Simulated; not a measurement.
Input, command and steps of a relaxation.

```yaml
crystal:
  lattice:
    - [4.8940257741, 0.0, 0.0]
    - [-2.4470128871, 4.2383506472, 0.0]
    - [0.0, 0.0, 8.5499838713]
  atoms:
    - { symbol: Hf, position: [0.0, 0.0, 0.25] }
    - { symbol: Hf, position: [0.0, 0.0, 0.75] }
    - { symbol: Hf, position: [0.3333333333, 0.6666666667, 0.5833] }
    - { symbol: Hf, position: [0.6666666667, 0.3333333333, 0.0833] }
    - { symbol: Hf, position: [0.3333333333, 0.6666666667, 0.9167] }
    - { symbol: Hf, position: [0.6666666667, 0.3333333333, 0.4167] }
    - { symbol: Au, position: [0.3333333333, 0.6666666667, 0.25] }
    - { symbol: Au, position: [0.6666666667, 0.3333333333, 0.75] }
basis:
  ecutwfc: 420
kpoints:
  mp_grid: { grid: [6, 6, 2] }
hamiltonian:
  xc: pbe
scf:
  occupations: { method: gaussian, width: 0.1 }
  lower_state_search: "off"
output:
  forces: true
  stress: true
  eigenvalues: true
relax:
  adjacent_minimum: "off"
  f_tol: 0.04
  max_steps: 70
  cell: { stress_tol: 0.4 }
```

```bash
dft run input.yaml --threads 1 --pin off --max-ram 2560MiB --backend cpu --events-out ev --progress --plain --runs-dir out
```

Computed with DFT PBE, scalar-relativistic, plane waves, PAW.

Of 5 frames 5 are shown, positions in Å and forces in eV/Å; the SCF threshold varies from step to step. Steps run on the plane waves of an earlier cell, with a Pulay correction in the pressure. The basis is chosen afresh for the last frame, the zero of the energies, and at times for earlier ones too; energy and pressure step there, also at an unchanged geometry. The mark taken_back stands on steps that the optimiser undid.

```xyz
8
Lattice="4.8940 0.0000 0.0000 -2.4470 4.2384 0.0000 0.0000 0.0000 8.5500" Properties=species:S:1:pos:R:3:forces:R:3 pbc="T T T" step=1 free_energy_over_end_meV_per_atom=10.94 pressure_GPa=-1.84
Hf    0.0000    0.0000    2.1375    0.0000    0.0000    0.0000
Hf    0.0000    0.0000    6.4125    0.0000    0.0000    0.0000
Hf    0.0000    2.8256    4.9872    0.0000    0.0000   -0.5608
Hf    2.4470    1.4128    0.7122    0.0000    0.0000   -0.5608
Hf    0.0000    2.8256    7.8378    0.0000    0.0000    0.5608
Hf    2.4470    1.4128    3.5628    0.0000    0.0000    0.5608
Au    0.0000    2.8256    2.1375    0.0000    0.0000    0.0000
Au    2.4470    1.4128    6.4125    0.0000    0.0000    0.0000
8
Lattice="4.7655 0.0000 0.0000 -2.3827 4.1270 0.0000 0.0000 0.0000 8.5384" Properties=species:S:1:pos:R:3:forces:R:3 pbc="T T T" step=2 free_energy_over_end_meV_per_atom=15.11 pressure_GPa=4.45 taken_back
Hf    0.0000    0.0000    2.1346    0.0000    0.0000    0.0000
Hf    0.0000    0.0000    6.4038    0.0000    0.0000    0.0000
Hf    0.0000    2.7513    4.8851    0.0000    0.0000    0.4407
Hf    2.3827    1.3757    0.6159    0.0000    0.0000    0.4407
Hf    0.0000    2.7513    7.9225    0.0000    0.0000   -0.4407
Hf    2.3827    1.3757    3.6533    0.0000    0.0000   -0.4407
Au    0.0000    2.7513    2.1346    0.0000    0.0000    0.0000
Au    2.3827    1.3757    6.4038    0.0000    0.0000    0.0000
8
Lattice="4.8456 0.0000 0.0000 -2.4228 4.1964 0.0000 0.0000 0.0000 8.5875" Properties=species:S:1:pos:R:3:forces:R:3 pbc="T T T" step=3 free_energy_over_end_meV_per_atom=0.03 pressure_GPa=-0.43
Hf    0.0000    0.0000    2.1469    0.0000    0.0000    0.0000
Hf    0.0000    0.0000    6.4406    0.0000    0.0000    0.0000
Hf    0.0000    2.7976    4.9577    0.0000    0.0000    0.0094
Hf    2.4228    1.3988    0.6640    0.0000    0.0000    0.0094
Hf    0.0000    2.7976    7.9236    0.0000    0.0000   -0.0094
Hf    2.4228    1.3988    3.6298    0.0000    0.0000   -0.0094
Au    0.0000    2.7976    2.1469    0.0000    0.0000    0.0000
Au    2.4228    1.3988    6.4406    0.0000    0.0000    0.0000
8
Lattice="4.8365 0.0000 0.0000 -2.4183 4.1886 0.0000 0.0000 0.0000 8.5814" Properties=species:S:1:pos:R:3:forces:R:3 pbc="T T T" step=4 free_energy_over_end_meV_per_atom=-0.12 pressure_GPa=0.10
Hf    0.0000    0.0000    2.1454    0.0000    0.0000    0.0000
Hf    0.0000    0.0000    6.4360    0.0000    0.0000    0.0000
Hf    0.0000    2.7924    4.9544    0.0000    0.0000   -0.0016
Hf    2.4183    1.3962    0.6637    0.0000    0.0000   -0.0016
Hf    0.0000    2.7924    7.9177    0.0000    0.0000    0.0016
Hf    2.4183    1.3962    3.6270    0.0000    0.0000    0.0016
Au    0.0000    2.7924    2.1454    0.0000    0.0000    0.0000
Au    2.4183    1.3962    6.4360    0.0000    0.0000    0.0000
8
Lattice="4.8365 0.0000 0.0000 -2.4183 4.1886 0.0000 0.0000 0.0000 8.5814" Properties=species:S:1:pos:R:3:forces:R:3 pbc="T T T" step=5 free_energy_over_end_meV_per_atom=0.00 pressure_GPa=0.10
Hf    0.0000    0.0000    2.1454    0.0000    0.0000    0.0000
Hf    0.0000    0.0000    6.4360    0.0000    0.0000    0.0000
Hf    0.0000    2.7924    4.9544    0.0000    0.0000   -0.0015
Hf    2.4183    1.3962    0.6637    0.0000    0.0000   -0.0015
Hf    0.0000    2.7924    7.9177    0.0000    0.0000    0.0015
Hf    2.4183    1.3962    3.6270    0.0000    0.0000    0.0015
Au    0.0000    2.7924    2.1454    0.0000    0.0000    0.0000
Au    2.4183    1.3962    6.4360    0.0000    0.0000    0.0000
```

The start puts this composition into another compound's structure type, which needn't suit it. At the end the space group is P6_3/mmc (tolerance 0.05 Å).

The run took 49 s on 1 thread of Intel(R) Xeon(R) 6975P-C (Granite Rapids), on a shared host, peak memory 0.64 GiB.

The k mesh is coarse. Spin–orbit coupling is left out, which can shift energies with elements as heavy as these.